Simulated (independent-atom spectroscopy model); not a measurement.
X-ray reflectivity of LiNbO₃ / SrTiO₃

Model calculation of the specular X-ray reflectivity by Parratt recursion with Névot-Croce roughness and Henke factors; no beam divergence or background; θ is the grazing angle of incidence, not 2θ. Photon energy 17479.3 eV; layers from the top.

| layer | density (g/cm³) | thickness (nm) | roughness of its top (nm) |
| --- | --- | --- | --- |
| LiNbO₃ | 4 | 1.95 | 0.5 |
| SrTiO₃ | 5.12 | substrate | 0.54 |

```
θ (°)  log₁₀ R
  0.1    -0.03
 0.15    -0.54
  0.2    -1.57
 0.25    -2.17
  0.3    -2.64
 0.35    -3.06
  0.4    -3.44
 0.45    -3.79
  0.5    -4.09
 0.55    -4.35
  0.6    -4.54
 0.65    -4.69
  0.7    -4.82
 0.75    -4.93
  0.8    -5.05
 0.85    -5.18
  0.9    -5.32
 0.95    -5.47
    1    -5.64
 1.05    -5.83
  1.1    -6.02
 1.15    -6.23
  1.2    -6.46
 1.25    -6.69
  1.3    -6.94
 1.35    -7.20
  1.4    -7.46
 1.45    -7.72
  1.5    -7.98
 1.55    -8.22
  1.6    -8.44
 1.65    -8.64
  1.7    -8.83
```

The reflectivity stays below one half from 0.15° on. Away from its ends the grid shows no minima deeper than 0.02 in log₁₀ R, and log₁₀ R is -8.8 at 1.7°.
